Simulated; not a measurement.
Na2PdC2:
```cif
data_C2Na2Pd
_chemical_formula_sum 'Na2 Pd1 C2'
_space_group_name_H-M_alt 'P 1'
_space_group_IT_number 1
_cell_length_a 4.51560
_cell_length_b 4.51560
_cell_length_c 5.26110
_cell_angle_alpha 90.000
_cell_angle_beta 90.000
_cell_angle_gamma 120.000
loop_
_space_group_symop_operation_xyz
  'x, y, z'
loop_
_atom_site_label
_atom_site_type_symbol
_atom_site_fract_x
_atom_site_fract_y
_atom_site_fract_z
_atom_site_occupancy
Na1 Na 0.33333 0.66667 0.72024 1
Na2 Na 0.66667 0.33333 0.27976 1
Pd1 Pd 0.00000 0.00000 0.00000 1
C1 C 0.00000 0.00000 0.62053 1
C2 C 0.00000 0.00000 0.37947 1
```

Relaxed with the unnamed program at the PBE level (PAW). Indices refer to the conventional cell of P-3m1, a = 4.516 Å, b = 4.516 Å, c = 5.261 Å, α = 90.00°, β = 90.00°, γ = 120.00°.

Q: Simulate the powder diffraction pattern (Cu Kα, λ = 1.54184 Å; lines above 1 %) up to 2θ = 90°.

A: Simulated powder pattern, Cu Kα, λ = 1.54184 Å (kinematic, ideal powder, no thermal factors, no anomalous dispersion; the 30 strongest lines at most, above 1 %, up to 2θ = 90°):

| 2θ (°) | d (Å) | I/Imax (%) | hkl |
|---|---|---|---|
| 16.85 | 5.261 | 35 | (0001) |
| 22.74 | 3.911 | 94 | (1 0 -1 0) |
| 28.44 | 3.139 | 100 | (1 0 -1 1)+(0 1 -1 1) |
| 34.08 | 2.631 | 3.9 | (0002) |
| 39.93 | 2.258 | 55 | (1 1 -2 0) |
| 41.37 | 2.183 | 57 | (0 1 -1 2)+(1 0 -1 2) |
| 43.62 | 2.075 | 20 | (1 1 -2 1) |
| 46.44 | 1.955 | 12 | (2 0 -2 0) |
| 49.75 | 1.833 | 21 | (0 2 -2 1)+(2 0 -2 1) |
| 52.16 | 1.754 | 5.5 | (0003) |
| 53.48 | 1.713 | 6.1 | (1 1 -2 2) |
| 57.60 | 1.600 | 14 | (0 1 -1 3)+(1 0 -1 3) |
| 58.85 | 1.569 | 19 | (2 0 -2 2)+(0 2 -2 2) |
| 62.88 | 1.478 | 8.9 | (2 1 -3 0) |
| 65.61 | 1.423 | 18 | (2 1 -3 1)+(1 2 -3 1) |
| 67.65 | 1.385 | 14 | (1 1 -2 3) |
| 71.77 | 1.315 | 1.5 | (0004) |
| 72.39 | 1.306 | 7.0 | (2 0 -2 3)+(0 2 -2 3) |
| 72.51 | 1.304 | 8.0 | (3 0 -3 0) |
| 73.49 | 1.289 | 18 | (1 2 -3 2)+(2 1 -3 2) |
| 75.08 | 1.265 | 4.0 | (3 0 -3 1)+(0 3 -3 1) |
| 76.40 | 1.247 | 3.2 | (1 0 -1 4)+(0 1 -1 4) |
| 82.60 | 1.168 | 1.9 | (3 0 -3 2)+(0 3 -3 2) |
| 85.43 | 1.136 | 5.6 | (1 1 -2 4) |
| 86.02 | 1.130 | 9.0 | (1 2 -3 3)+(2 1 -3 3) |
| 86.14 | 1.129 | 5.0 | (2 2 -4 0) |
| 88.60 | 1.104 | 2.7 | (2 2 -4 1) |
| 89.88 | 1.091 | 2.2 | (0 2 -2 4)+(2 0 -2 4) |

The first step of the workflow began from a Materials Project structure, measured or hypothetical; the Crystallography Open Database copy checked does not list it. Whether it is the stable phase at ambient conditions was not checked. The PBE relaxation kept the symmetry of its start; its stability against distortions is not shown here. No spin polarisation was allowed.

Potentials: the later of the program's two PAW sets.
